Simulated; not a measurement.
**Relaxation: BaTiO₃**

Input:

```yaml
crystal:
  lattice:
    - [4.00226443, 3.9908923, 0.0]
    - [3.97956003, -3.9908923, 0.0]
    - [0.0113522, 0.0113223, 3.99088233]
  atoms:
    - { symbol: Ba, position: [0.0, 0.0, 0.0] }
    - { symbol: Ba, position: [0.5, 0.5, 0.0] }
    - { symbol: Ti, position: [0.4845, 0.0, 0.4845] }
    - { symbol: Ti, position: [0.9845, 0.5, 0.4845] }
    - { symbol: O, position: [0.0086, 0.5, 0.0175] }
    - { symbol: O, position: [0.5086, 0.0, 0.0175] }
    - { symbol: O, position: [0.26305, 0.75445, 0.5086] }
    - { symbol: O, position: [0.76305, 0.25445, 0.5086] }
    - { symbol: O, position: [0.26305, 0.24555, 0.5086] }
    - { symbol: O, position: [0.76305, 0.74555, 0.5086] }
kpoints:
  mp_grid: { grid: [3, 3, 5], shift: [0, 0, 0] }
magnetization:
  spin_polarized: true
scf:
  occupations: { method: fermi_dirac }
  lower_state_search: "off"
hamiltonian:
  pseudopotentials: { kind: paw }
  xc: pbe
  hubbard:
    projectors: all-electron-ortho-atomic
    sites: [{ species: Ti, l: d, u_eff: 3.78 }]
basis:
  ecutwfc: 420
  fft_grid_basis: typed
relax:
  max_steps: 80
  cell: { p_target: 5.0 }
output:
  forces: true
  stress: true
  eigenvalues: true
  bader: true
  populations: true
  elf: true
  write_potential: true
  volumetric_format: npy
  dos:
    e_range: [-12, 8]
    de: 0.05
    projected: { site_lists: { Ba: [Ba], O: [O], Ti: [Ti] } }
checkpoint:
  read: saved_state
```

Launch command:

```bash
dft run input.yaml --threads 2 --pin off --max-ram 4096MiB --backend cpu --events-out ev --progress --plain --runs-dir out
```

Origin of the cell: a database entry, scaled a little.

The smearing width isn't typed, so it takes its default of 0.1 eV.

The saved state is a converged single point of the same cell.

Steps («new basis» is an SCF on plane waves selected anew at the same cell):

| step | ΔH (meV/atom) | max force component (eV/Å) | P (GPa) | volume (Å³) | SCF iterations | step was |
| --- | --- | --- | --- | --- | --- | --- |
| 1 | 0.0 | 0.381 | 8.23 | 127.13 | 6 | accepted |
| 2 | 0.2 | 0.294 | 4.91 | 129.44 | 6 | accepted |
| 3 | -2.8 | 0.193 | 5.21 | 128.93 | 6 | accepted |
| 4 | -4.9 | 0.006 | 5.33 | 126.80 | 9 | accepted |
| 5 | -6.3 | 0.011 | 4.94 | 127.58 | 7 | accepted |
| 6 | -6.3 | 0.006 | 5.01 | 127.48 | 7 | accepted |
| 7 | -6.3 | 0.005 | 5.01 | 127.49 | 7 | accepted |
| 8 | -6.3 | 0.004 | 5.00 | 127.50 | 7 | accepted |
| 9 | -6.3 | 0.002 | 4.96 | 127.53 | 7 | accepted |
| 10 | -6.3 | 0.000 | 5.00 | 127.49 | 5 | accepted |
| 11 | -6.5 | 0.000 | 5.02 | 127.49 | 6 | new basis |

Step 1, with forces in eV/Å:

```xyz
10
Lattice="4.002 3.991 0.000 3.980 -3.991 0.000 0.011 0.011 3.991" Properties=species:S:1:pos:R:3:forces:R:3 pbc="T T T" step=1
Ba    0.000    0.000    0.000   -0.090   -0.090   -0.090
Ba    3.991    0.000    0.000   -0.090   -0.090   -0.090
Ti    1.945    1.939    1.934    0.378    0.377    0.381
Ti    5.936    1.939    1.934    0.378    0.377    0.381
O     2.024   -1.961    0.070    0.043    0.043   -0.374
O     2.036    2.030    0.070    0.043    0.043   -0.374
O     4.061   -1.955    2.030   -0.374    0.043    0.042
O     4.072    2.036    2.030   -0.374    0.043    0.042
O     2.036    0.076    2.030    0.042   -0.374    0.042
O     6.027    0.076    2.030    0.042   -0.374    0.042
```

Step 2, with forces in eV/Å:

```xyz
10
Lattice="4.029 4.018 0.005 4.001 -4.012 0.000 0.014 0.014 4.015" Properties=species:S:1:pos:R:3:forces:R:3 pbc="T T T" step=2
Ba   -0.040   -0.040   -0.040    0.217    0.217    0.218
Ba    3.975   -0.037   -0.038    0.217    0.217    0.218
Ti    1.973    1.967    1.961    0.041    0.041    0.044
Ti    5.988    1.970    1.964    0.041    0.041    0.044
O     2.044   -1.963    0.080    0.015    0.015   -0.294
O     2.058    2.052    0.083    0.015    0.015   -0.294
O     4.095   -1.955    2.051   -0.288    0.015    0.016
O     4.110    2.061    2.054   -0.288    0.015    0.016
O     2.058    0.089    2.051    0.014   -0.288    0.016
O     6.073    0.091    2.054    0.014   -0.288    0.016
```

Step 3, with forces in eV/Å:

```xyz
10
Lattice="4.022 4.010 0.001 3.998 -4.009 0.000 0.012 0.012 4.009" Properties=species:S:1:pos:R:3:forces:R:3 pbc="T T T" step=3
Ba   -0.017   -0.017   -0.017    0.032    0.032    0.033
Ba    3.993   -0.016   -0.016    0.032    0.032    0.033
Ti    1.959    1.954    1.948    0.188    0.188    0.193
Ti    5.969    1.954    1.948    0.188    0.188    0.193
O     2.041   -1.963    0.068   -0.022   -0.022   -0.181
O     2.053    2.047    0.069   -0.022   -0.022   -0.181
O     4.078   -1.957    2.046   -0.177   -0.022   -0.022
O     4.090    2.053    2.047   -0.177   -0.022   -0.022
O     2.053    0.075    2.046   -0.022   -0.177   -0.022
O     6.063    0.075    2.047   -0.022   -0.177   -0.022
```

Step 4, with forces in eV/Å:

```xyz
10
Lattice="3.976 3.965 -0.047 4.000 -4.011 0.000 -0.012 -0.012 3.987" Properties=species:S:1:pos:R:3:forces:R:3 pbc="T T T" step=4
Ba    0.013    0.013    0.014    0.002    0.002    0.003
Ba    4.001   -0.010   -0.009    0.002    0.002    0.003
Ti    1.993    1.987    1.984   -0.006   -0.006   -0.002
Ti    5.981    1.964    1.961   -0.006   -0.006   -0.002
O     2.017   -1.989    0.016   -0.001   -0.001   -0.004
O     2.005    1.999   -0.007   -0.001   -0.001   -0.004
O     4.007   -2.007    1.997    0.001    0.003    0.002
O     3.995    1.981    1.974    0.001    0.003    0.002
O     2.004    0.001    1.997    0.003    0.001    0.002
O     5.992   -0.023    1.974    0.003    0.001    0.002
```

Step 11, with forces in eV/Å:

```xyz
10
Lattice="4.008 3.996 -0.010 3.992 -4.003 0.000 0.006 0.006 3.985" Properties=species:S:1:pos:R:3:forces:R:3 pbc="T T T" step=11
Ba   -0.001   -0.001    0.012    0.000    0.000    0.000
Ba    3.999   -0.004    0.007    0.000    0.000    0.000
Ti    1.979    1.973    1.993    0.000    0.000    0.000
Ti    5.978    1.970    1.988    0.000    0.000    0.000
O     2.027   -1.971    0.022    0.000    0.000    0.000
O     2.035    2.029    0.017    0.000    0.000    0.000
O     4.044   -1.971    2.008    0.000    0.000    0.000
O     4.052    2.029    2.003    0.000    0.000    0.000
O     2.032    0.047    2.008    0.000    0.000    0.000
O     6.032    0.044    2.003    0.000    0.000    0.000
```

```yaml
Enthalpy_lowered_by: 6.5 meV/atom
Volume_change: 0.28 %
Final_pressure: 5.02 GPa
Relaxation_steps_listed: 11
```


It ran for 2.4 min on 2 threads of Arm Neoverse V1, with other jobs on the host, peak memory 0.54 GiB, from a saved density.
